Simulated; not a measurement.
Method: DFT PBE, scalar-relativistic, plane waves, PAW. Settings: cutoff 420 eV, Γ-centred meshes spaced at most about 0.3 Å⁻¹, and about 0.25 Å⁻¹ or finer for metals (2π included), Gaussian smearing. No spin polarisation.

Each guess is relaxed in cell and atoms at zero pressure, on a coarse mesh first where it starts far from rest and then on a converged one. The steps can't lower the symmetry of the start, but it can rise. Energies are static (0 K, no zero-point motion).

Two unrelaxed guesses for NbSiCl:

A.

Space group P4/mmm (No. 123). a = 3.655 Å, b = 3.655 Å, c = 5.186 Å, α = 90.00°, β = 90.00°, γ = 90.00°
| atom | site | symmetry | x | y | z |
| --- | --- | --- | --- | --- | --- |
| Nb | 1c | 4/mmm | 0.5000 | 0.5000 | 0.0000 |
| Si | 1d | 4/mmm | 0.5000 | 0.5000 | 0.5000 |
| Cl | 1a | 4/mmm | 0.0000 | 0.0000 | 0.0000 |

B.

Space group P4/nmm:1 (No. 129). a = 3.725 Å, b = 3.725 Å, c = 7.886 Å, α = 90.00°, β = 90.00°, γ = 90.00°
```csv
atom,site,symmetry,x,y,z
Nb,2c,4mm,0.0000,0.5000,0.6503
Si,2c,4mm,0.0000,0.5000,0.3300
Cl,2c,4mm,0.0000,0.5000,0.0839
```

Question: Where do they end, and which end is lower?

Answer: B ends lower, by 0.90 eV/atom. A: P4/mmm at 23.1 Å³/atom → P4/mmm at 21.3 Å³/atom; B: P4/nmm at 18.2 Å³/atom → P4/nmm at 22.3 Å³/atom. The shortest distance is 2.51 Å (Nb–Cl) in the end of A and 2.08 Å (Si–Cl) in the end of B. End of A. Conventional cell: a = 3.544 Å, c = 5.096 Å. Nb has 4 Cl at 2.51 Å and 2 Si at 2.55 Å; Si is surrounded by 2 Nb at 2.55 Å; Cl is surrounded by 4 Nb at 2.51 Å. End of B. Conventional cell: a = 3.381 Å, c = 11.710 Å. Nb has 4 Si at 2.65 Å, 1 Si at 2.86 Å, 4 Nb at 2.95 Å and 4 Nb at 3.38 Å; around Si lie 1 Cl at 2.08 Å, 4 Nb at 2.65 Å and 1 Nb at 2.86 Å; Cl has 1 Si at 2.08 Å.

Ends held by symmetry can be saddle points. No dispersion correction is applied, so the spacing and binding between layers, chains or molecules are poorly described (P4/nmm), and this can change margins and order among such cells.
